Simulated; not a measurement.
## Stress against strain in TiTc

```xyz
2
Lattice="3.1100 0.0000 0.0000 0.0000 3.1100 0.0000 0.0000 0.0000 3.1100" Properties=species:S:1:pos:R:3 pbc="T T T"
Ti    1.5550    1.5550    1.5550
Tc    0.0000    0.0000    0.0000
```

Atom numbers follow the list: Ti1, Tc2.

The geometry is COD entry 1527274, unchecked; take it as a test cell.

Spin polarisation is left out, and whether a magnetic state lies lower isn't shown here.

All numbers below come from DFT, PBEsol, all-electron LAPW, scalar-relativistic.

Settings: a Γ-centred 12×12×12 k mesh, Fermi–Dirac smearing of 0.08 eV, basis error target 0.25 meV/atom, no spin polarisation.

The strain is applied along the Cartesian axes of the cell as listed (γ is the engineering shear, twice εxy = εyz = εzx). Fractional coordinates are held (clamped ions).

σ is the change of stress from the unstrained cell, whose pressure is -8.12 GPa (positive in compression); in σ tension is positive, so slopes are stress–strain coefficients at that pressure. In a metal the k mesh adds noise.

Only quantities that a quadratic follows smoothly over the whole series are listed; rougher ones are left out.

```csv
γ,σxy (GPa)
-0.0200,-1.23
-0.0100,-0.58
0.0000,0.00
0.0200,0.95
```

Q: Fit the series and read off the stiffness at zero strain.

A: Least-squares fits y = p0 + p1 x + p2 x² to the rows give σxy (GPa): p1 = 54.5, p2 = -350. So C44 (clamped ions) = 54 GPa.

Q: One run, at γ = 0.0100, is withheld. Predict its row.

A: The fits give 0.51; the run gave 0.51.

Time and hardware: 5 timed runs behind this (inputs of 2 atoms) needed 21 to 58 s of wall time each (median 55 s), on one thread of Arm Neoverse V2 or Intel Xeon 6975P-C (Granite Rapids). Launch command: `dft run input.yaml --threads 1 --pin off --max-ram 3072MiB --backend cpu --events-out ev --progress --plain --runs-dir out`. The hosts were shared, so the times are rough. The program was a development build.
